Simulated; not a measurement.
Relaxed-ion elastic tensor of ZrO2 in space group Pbca (No. 61; Zr on 8c, O on 8c, O on 8c) in GPa (Voigt order), plane-wave PAW r²SCAN; density 6.04 g/cm³, 11.30 Å³ per atom.

```
 372   131   132   0.0   0.0   0.0
 131   366   168   0.0   0.0   0.0
 132   168   432   0.0   0.0   0.0
 0.0   0.0   0.0   126   0.0   0.0
 0.0   0.0   0.0   0.0  98.7   0.0
 0.0   0.0   0.0   0.0   0.0  93.3
```

Problem. Is the crystal mechanically stable?

Solution. Yes: the smallest eigenvalue of C is 93.3 GPa.

Problem. Work out the Voigt, Reuss and Hill averages.

Solution. K_V = 226, K_R = 224, K_H = 225; G_V = 113, G_R = 111, G_H = 112 GPa.

Problem. Give Young's modulus, Poisson's ratio, Pugh's ratio and the universal anisotropy index.

Solution. E = 9KG/(3K + G) = 288 GPa; ν = 0.29; K/G = 2.01 (ductile by the Pugh limit of 1.75); A_U = 5G_V/G_R + K_V/K_R − 6 = 0.12.

Problem. Estimate the sound speeds and the Debye temperature.

Solution. v_l = √((K + 4G/3)/ρ) = 7870 m/s, v_t = √(G/ρ) = 4300 m/s, mean 4800 m/s; Θ = (h/k)(3n/4πV)^(1/3) v_m = 637 K.

Problem. Solve the Christoffel equation for the three sound speeds along x, y, z.

Solution. Eigenvalues of C_ijkl n_j n_l equal ρv². In km/s, slowest first: x 3.93, 4.04, 7.85; y 3.93, 4.58, 7.79; z 4.04, 4.58, 8.46.

Problem. How much does each axis shrink under pressure?

Solution. Linear compressibilities β_i = Σ_j S_ij (j = 1 to 3): x 1.7, y 1.6, z 1.2 per TPa.

The workflow started from a Materials Project entry (that database holds measured and hypothetical structures alike); the Crystallography Open Database copy checked does not list it. It is not the phase usual at ambient conditions (space group No. 14). Symmetry was held in the r²SCAN relaxation; whether a distortion lowers the energy is not shown. The run is not spin-polarised.

Potentials: the earlier of the program's two PAW sets. The files were generated under PBE; for other functionals the program regenerates the frozen cores, and for LDA and PBEsol the local potential too.
